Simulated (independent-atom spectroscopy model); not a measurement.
Calculated: angle-resolved photoelectron peak ratio of a uniform film on a substrate, with effective attenuation lengths from TPP-2M inelastic mean free paths (nominal band gaps) corrected for elastic scattering by the single-scattering albedo, Dirac-Hartree-Slater cross sections, magic-angle geometry in the dipole approximation. Angles are from the surface normal. Film B₄C (2.22 g/cm³) on Si (2.33 g/cm³), photon energy 1486.7 eV, peaks B 1s (film) and Si 2s (substrate).

Attenuation lengths: 2.97 nm for the film peak in the film, 3.04 nm for the substrate peak in the film and 2.75 nm in the substrate.

Question: The model is R = R∞·[1 − exp(−d/(L_f cos θ))]/exp(−d/(L_s cos θ)), with L_f and L_s the lengths of the film and substrate peaks in the film, and R∞ = 1.055 the ratio of the two bulk signals. How thick is the film?

```csv
emission angle (°),film/substrate ratio
0,0.629
10,0.641
20,0.680
30,0.754
40,0.885
45,0.985
50,1.12
55,1.32
```

Answer: d = 1.4 nm. At normal emission 1 − exp(−d/L_f) = 0.376 and exp(−d/L_s) = 0.631, which gives R ≈ 0.629.
